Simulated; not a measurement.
# Tb2Ge2Ru: zone-centre modes

Theory: DFT PBE, scalar-relativistic, plane waves, PAW, and for the lanthanide a 4f-in-core norm-conserving potential. Settings: 690 eV plane-wave cutoff, Γ-centred 10×10×10 mesh, Gaussian smearing of 0.10 eV. No spin polarisation. Phonons by linear response, acoustic sum rule imposed.

Relaxed structure:
```
Tb Ge Ru
1.0
    -2.06540    2.81206    4.40894
     2.06540   -2.81206    4.40894
     2.06540    2.81206   -4.40894
Tb Ge Ru
2 2 1
Cartesian
  2.0654 0.0000 2.5912
  0.0000 2.8121 1.8177
  0.0000 1.3361 4.4089
  2.0654 1.4759 0.0000
  0.0000 0.0000 0.0000
```

It was reached by relaxing an invented guess, and it needn't be the stable form of this composition. In a metal, frequencies depend on the k mesh and the smearing, soft modes most.

Q: Is this structure stable against zone-centre distortions?

A: Yes, at Γ: no optical mode is imaginary. Strains and other wave vectors aren't tested by this run.

Q: List the optical modes at Γ (i marks imaginary ones).

A:
```tsv
frequency (THz)	degeneracy
2.65	1
2.95	1
2.95	1
3.11	1
3.34	1
3.56	1
4.63	1
4.91	1
5.25	1
6.20	1
6.68	1
7.70	1
```

The lanthanide is trivalent by construction, without f bands, f moments or other valences.

Time and hardware: the PBE phonon run behind this needed 16 min on 3 threads of Arm Neoverse V2, with a peak memory of 6.1 GiB. The command was `dft run input.yaml --threads 3 --pin off --max-ram 8448MiB --backend cpu --events-out ev --progress --plain --runs-dir out`. The host was shared with other jobs. The program was a development build.
